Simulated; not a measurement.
Unnamed-code input:

Unnamed-code input:
```yaml
crystal:
  lattice:
    - [0.0, 2.7104070722, 2.7104070722]
    - [2.7104070722, 0.0, 2.7104070722]
    - [2.7104070722, 2.7104070722, 0.0]
  atoms:
    - { symbol: Ca, position: [0.0, 0.0, 0.0] }
    - { symbol: F, position: [0.75, 0.75, 0.75] }
    - { symbol: F, position: [0.25, 0.25, 0.25] }
kpoints:
  mp_grid: { grid: [9, 9, 9] }
  band_path:
    path:
      - [[0.0, 0.0, 0.0], [0.5, 0.0, 0.5], [0.625, 0.25, 0.625]]  # Γ-X-U
      - [[0.375, 0.375, 0.75], [0.0, 0.0, 0.0], [0.5, 0.5, 0.5], [0.5, 0.25, 0.75], [0.5, 0.0, 0.5]]  # K-Γ-L-W-X
      - [VBM, CBM]
    npoints: 18
basis: { xc_grid: 2 }
hamiltonian:
  xc: pbesol
  pseudopotentials: { kind: paw }
scf:
  n_extra_bands: 8
  convergence: { dr2_threshold: 0.0000000001 }
  occupations: { method: fixed }
checkpoint: { write: static.run }
output:
  forces: true
  stress: true
  eigenvalues: true
  cutoff_correction: 700 eV
  dos:
    e_range: [-15.0, 12.0]
    de: 0.05
    nscf_kmesh: { grid: [13, 13, 13] }
    projected: { site_lists: { cell: [Ca, F] } }
```

Output (shortened):

```
Pseudopotentials: kind: paw
Pseudopotential: Ca, paw, valence charge 10
Pseudopotential: F, paw, valence charge 7
Functional definition: PBEsol
Crystal: 3 atoms, lattice volume = 39.823 Å³
Basis set: ecut = 420 eV, 749 PW (Γ), exchange–correlation on 54×54×54 points (8 copies of the dense FFT grid, shifted against one another)
Bands: 20, of which v1, the nominal top of the filled ones, is band 12 counted from 1 (11 counted from 0)
Symmetry: 48 space group operations
Space group: Fm-3m (ITA 225), of the structure as read, at distance tolerance 3.4e-5 Å
k-points: 35 of 729
PAW frozen core: Ca, regenerated for the run's functional, and the local potential with it
PAW frozen core: F, regenerated for the run's functional, and the local potential with it
Initial wavefunctions: pseudopotential atomic-orbital guess
Eigensolver: davidson
Functional: x = pbesol(κ = 0.804, μ = 0.12345679012345678), c = pbesol(β = 0.046)
SCF iter   1: F=—  HF=-3400.902445 eV  |F-HF|=—  |Δ(HF+E_count)|=         —  Δρ=1.36e-2  dr2=4.56e-2  ethr=1.77e-3  ⟨swp⟩=4.7  Hψ=3480  notcnv=0  defer=148
all-band conjugate gradients solve this SCF's bands
preconditioner: auto → none
SCF iter   2: F=—  HF=-3400.889592 eV  |F-HF|=—  |Δ(HF+E_count)|=   1.29e-2  Δρ=5.70e-3  dr2=6.97e-3  ethr=1.90e-4  ⟨swp⟩=2.0  Hψ=1428  notcnv=0  defer=206
SCF iter   3: F=—  HF=-3400.887476 eV  |F-HF|=—  |Δ(HF+E_count)|=   2.12e-3  Δρ=7.92e-4  dr2=1.76e-4  ethr=2.90e-5  ⟨swp⟩=2.0  Hψ=952  notcnv=0  defer=206
SCF iter   4: F=—  HF=-3400.887498 eV  |F-HF|=—  |Δ(HF+E_count)|=   2.17e-5  Δρ=2.77e-4  dr2=8.80e-6  ethr=7.33e-7  ⟨swp⟩=2.8  Hψ=1083  notcnv=0  defer=206
SCF iter   5: F=—  HF=-3400.887376 eV  |F-HF|=—  |Δ(HF+E_count)|=   1.22e-4  Δρ=4.36e-5  dr2=5.83e-7  ethr=3.67e-8  ⟨swp⟩=2.9  Hψ=1053  notcnv=0  defer=74
SCF iter   6: F=—  HF=-3400.887377 eV  |F-HF|=—  |Δ(HF+E_count)|=   1.10e-6  Δρ=6.11e-6  dr2=1.02e-8  ethr=2.43e-9  ⟨swp⟩=2.1  Hψ=862  notcnv=0  defer=68
SCF iter   7: F=-3400.887377 eV  HF=-3400.887377 eV  |F-HF|=8.46e-11  |Δ(HF+E_count)|=   9.20e-9  Δρ=4.10e-7  dr2=3.00e-11  ethr=1.00e-12  ⟨swp⟩=9.7  Hψ=4706  notcnv=0
SCF 1 converged in 7 iterations: F = -3400.887377 eV  dr2 = 3.00e-11
NSCF: frozen V_eff on 16 k-points
NSCF: frozen V_eff on 16 k-points
NSCF: frozen V_eff on 16 k-points
NSCF: frozen V_eff on 12 k-points
NSCF: frozen V_eff on 6 k-points
NSCF: frozen V_eff on 5 k-points
NSCF: frozen V_eff on 5 k-points
NSCF: frozen V_eff on 5 k-points
NSCF: frozen V_eff on 8 k-points
NSCF: frozen V_eff on 3 k-points
NSCF: frozen V_eff on 129 k-points
NSCF: frozen V_eff on 84 k-points
SCF converged after 7 iterations
Free energy (F): -3400.887377 eV
Harris-Foulkes:  -3400.887377 eV  (|F-HF|=8.46e-11)
Internal energy: -3400.887377 eV  (E = F + TS)
E sigma→0 (E₀):  -3400.887377 eV
Estimated correction to a cutoff of 700 eV: -0.011416 eV
Fermi energy:    3.413314 eV
--- Per-component energies (eV) ---
  E_band       = -182.199179
  E_kinetic    = 692.652566
  E_local      = -1766.922950  (includes V_loc(G=0)·N_el)
  E_nonlocal   = 211.946207
  E_hartree    = 626.097553
  E_xc         = -294.796118
  E_vxc        = -375.419145  (∫ρ·V_xc dr)
  E_paw        = -1224.271949  (= ΣΔE_a)
  E_vpaw       = -196.655130  (= ΣTr[D̂ρ^β])
  E_aug_tail   = 0.004047  (compensation charges beyond the density's cutoff)
  E_ewald      = -1645.800414
  E_core_change = 0.203680  (= ΣΔE_core)
  E_smearing   =  0.000000  (= −TS)
  E_closure    =  0.000000  (closes the sum)
  Σ components = -3400.887377   (vs F -3400.887377, Δ=0.00e0)
  [band-id]    e_kinetic+e_local+e_nonlocal+2·e_hartree+e_vxc+e_vpaw+e_augmentation_tail = -182.199299   (vs E_band -182.199179, Δ=-1.19e-4)
--- Forces (eV/Å), atoms counted from 1 ---
  atom   1  Ca     0.00000000     0.00000000     0.00000000
  atom   2  F      0.00000000     0.00000000     0.00000000
  atom   3  F      0.00000000     0.00000000     0.00000000
  max |Σ_I F_I| component: 4.63e-18 eV/Å
--- Stress (GPa, compression-positive) ---
       -0.013382       0.000000       0.000000
        0.000000      -0.013382       0.000000
        0.000000       0.000000      -0.013382
  P = ⅓ Tr σ = -0.0134 GPa (-0.134 kbar)
  The stress holds the Pulay correction. Without it, at fixed plane waves, as pw.x and ABINIT print it: P = -0.6513 GPa
  The stress includes an estimate of the error left by incomplete SCF convergence (largest component 0.0001 GPa).
--- Band table (eV; the first three rows and the last of 35) ---
  k-point 0: bands = ["-32.2762", "-16.4403", "-15.6185", "-13.3024", "-13.3024", "-13.3024", "1.2221", "1.2221", "1.2221", "3.1711", "3.1711", "3.1711", "10.6786", "12.6474", "12.6474", "14.8400", "14.8400", "14.8400", "20.3723", "20.3723"]
  k-point 1: bands = ["-32.2716", "-16.4755", "-15.6520", "-13.3081", "-13.3081", "-13.2444", "1.2800", "1.2800", "1.3299", "3.0177", "3.1112", "3.1112", "11.0056", "12.6762", "12.6762", "14.7109", "14.8048", "14.8048", "19.7959", "20.6462"]
  k-point 2: bands = ["-32.2599", "-16.5430", "-15.7614", "-13.3223", "-13.3223", "-13.0914", "1.4386", "1.4386", "1.6019", "2.6747", "2.9542", "2.9542", "11.7865", "12.7479", "12.7479", "14.4705", "14.7173", "14.7173", "18.6813", "21.3968"]
  k-point 34: bands = ["-32.2247", "-16.5040", "-16.3414", "-13.4187", "-13.0240", "-12.8832", "1.0856", "1.2723", "2.2263", "2.4615", "3.1296", "3.2881", "11.8728", "13.2564", "13.4201", "13.5783", "14.4739", "17.3994", "18.8613", "19.5763"]
  band table: 20 of 20 bands, residual norms ≤ 1.0e-3 eV
```

Cost: around 6 core-seconds (rough) on shared cores.

The cell was relaxed with PBEsol under the symmetry of its start.

Potentials: the later of the program's two PAW sets.

The unnamed code is a plane-wave DFT program.
